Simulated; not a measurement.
A comparison from first-principles data. The current through a thin insulator falls as exp(−2kd), with k the slowest decay constant of states in the gap.

MgO serves as the reference. The Fermi level is put at mid-gap. Of the planes computed for each crystal, the one with the slowest decay is listed. Wanted: the thickness for 6 decades of attenuation, and how many decades a 2.0 nm film gains over the reference.

Where the numbers come from: plane, in the cell as filed, gap, decay constant k, slowest state: r²SCAN, complex band structure, on cells taken as filed or relaxed beforehand.

Whether these are the forms stable at ambient conditions was not checked: K2WO4 (C2/m, mS28); CaWO4 (I4₁/a, tI24); WCl6 (R-3, hR7). Cells under pressure at the level used (negative: too large): CaWO4 (I4₁/a, tI24) −2 GPa. Spin–orbit coupling is left out unless named; no shift is given for K2WO4 (C2/m, mS28), CaWO4 (I4₁/a, tI24), WCl6 (R-3, hR7).

```csv
crystal,"plane, in the cell as filed",gap on the mesh (eV),k at mid-gap (1/Å),planes computed,slowest state
"K2WO4 (C2/m, mS28)",(001),5.21,0.503,2,at Γ
"CaWO4 (I4₁/a, tI24)",(110),4.50,0.521,1,at Γ
"MgO (rock salt), reference",(111),5.76,0.362,3,at Γ
"WCl6 (R-3, hR7)",(101),1.87,0.294,1,off Γ
```

Model: decades per nm = 2k × 10 Å/ln 10 = 8.686 k; thickness = 6/(decades per nm); extra decades of a 2.0 nm film = 2.0 × (row − reference).

**Question.** From the table, find decades per nm, thickness and decades beyond the reference for WCl6 (R-3, hR7).

**Answer.** 
decades per nm: 8.686 × 0.294 = 2.554; thickness: 6/2.554 = 2.35 nm; decades beyond the reference: 2.0 × (2.554 − 3.144) = −1.2.

**Question.** Put the candidates in order of decades per nm, highest first.

**Answer.** The same steps for every row:

```tsv
crystal	decades per nm	thickness (nm)	decades beyond the reference
K2WO4 (C2/m, mS28)	4.369	1.37	2.5
CaWO4 (I4₁/a, tI24)	4.525	1.33	2.8
MgO (rock salt), reference	3.144	1.91	0.0
WCl6 (R-3, hR7)	2.554	2.35	−1.2
```

In order of decades per nm, highest first: CaWO4 (I4₁/a, tI24) (4.525 ± 0.27) ≈ K2WO4 (C2/m, mS28) (4.369 ± 0.26), MgO (3.144 ± 0.19), WCl6 (R-3, hR7) (2.554 ± 0.15). The ± follows from allowances picked for this note (decay constant k 6 %), carried to first order and added in quadrature; ≈ joins neighbours closer than their two ± added in quadrature. On this figure 2 of 3 candidates do clearly better than the reference.

The gaps are the functional's own, as a rule smaller than measured ones, and k shrinks with them; planes not computed could decay more slowly; interface matching and symmetry filtering by the electrodes are not included. Where several phases of a formula are at hand, those over 0.1 eV/atom above the lowest were not drawn (by r²SCAN where it compared them, else by the largest value; a layered or molecular lowest phase counts only with a dispersion term); other phases could lie lower still. Crystals of Pb, Bi, Tl or Hg, those whose gap spin–orbit coupling moves by over 0.3 eV, and those of Te, I or Sb with no such test at hand were not drawn. Rows were sampled with a lean to familiar crystals, related or not, whatever their agreement with measurement; tables with many equal figures were not kept. Limits of the draw: gap over 1 eV, no layered crystals, primitive or conventional cells alone; no unfamiliar magnets, and cubic perovskites only if shown or known to be stable. As a rule kept out of such tables: 4f compounds, open-shell compounds run without a Hubbard term, cells found unstable in the tests at hand, cells close to a higher symmetry, and runs set to a pressure or over 12 % in volume from the crystal's fullest run.
